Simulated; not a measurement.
Mg2Ge (anti-fluorite, Fm-3m) under volume change, PBE in a plane-wave PAW code, scaled uniformly.

```
V (Å³/atom)  E − E(relaxed) (meV/atom)  P (GPa)  gap on the k-mesh (eV)
-----------  -------------------------  -------  ----------------------
20.075                            32.6     5.70                    0.07
20.737                            13.7     3.50                    0.11
21.399                             3.2     1.61                    0.14
22.061                             0.0     0.00                    0.16
22.723                             2.9    -1.39                    0.19
23.384                            11.2    -2.57                    0.21
24.046                            23.9    -3.58                    0.23
```

Problem. What does a third-order Birch–Murnaghan fit give for V₀, B₀ and B′?

Solution. V₀ = 22.06 Å³/atom, B₀ = 49.7 GPa, B′ = 4.2.

The PBE relaxation kept the symmetry of its start; of distortions, only those at the zone centre were tested. Spin–orbit coupling is left out wherever it is not named.

Potentials: the later of the program's two PAW sets.
